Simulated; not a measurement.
PbI₂ (CdI2 type)

```
PbI2
1.0
    9.11860     0.00000     0.00000
   -2.27965     3.94847     0.00000
    0.00000     0.00000     6.97268
Pb I
2 4
Direct
  0.00000   0.00000   0.00000
  0.50000   0.00000   0.00000
  0.16667   0.66667   0.27092
  0.66667   0.66667   0.27092
  0.33333   0.33333   0.72908
  0.83333   0.33333   0.72908
```

Scan: atom 6 (I, nearest neighbour Pb at 3.240 Å; its periodic images, 4.6 Å or more away, move with it) is displaced along Cartesian [111], direction (0.577, 0.577, 0.577) in Cartesian axes, by s. The other atoms stay.

All values below come from PBE-D3(BJ) (plane waves to 420 eV, PAW, scalar-relativistic). k mesh 7×7×4 (Γ-centred), Fermi-Dirac smearing 0.05 eV. F∥ is the force on the atom along that direction. PbI2 was relaxed with its symmetry unable to fall. Spin-orbit coupling is left out, though I and Pb are heavy. The PAW data are the program's earlier set.

```json
[
 {"s (Å)": "-0.320", "F∥ (eV/Å)": "0.641"},
 {"s (Å)": "-0.256", "F∥ (eV/Å)": "0.536"},
 {"s (Å)": "-0.192", "F∥ (eV/Å)": "0.420"},
 {"s (Å)": "-0.128", "F∥ (eV/Å)": "0.293"},
 {"s (Å)": "-0.064", "F∥ (eV/Å)": "0.154"},
 {"s (Å)": "0.000", "F∥ (eV/Å)": "0.001"},
 {"s (Å)": "0.064", "F∥ (eV/Å)": "-0.169"},
 {"s (Å)": "0.128", "F∥ (eV/Å)": "-0.355"},
 {"s (Å)": "0.192", "F∥ (eV/Å)": "-0.560"},
 {"s (Å)": "0.256", "F∥ (eV/Å)": "-0.785"},
 {"s (Å)": "0.320", "F∥ (eV/Å)": "-1.031"}
]
```

Task: What is the force constant k = d²E/ds² of this move at s = 0?

Result: 2.52 eV/Å². The forces along the line at the two nearest points give (0.154 − (-0.169)) / (2·0.064) = 2.52 eV/Å²; the next pair corrects for the finite step.

(A displaced cell: forces are minus the slopes of the energy, force constants its curvatures, and phonons follow from these.)
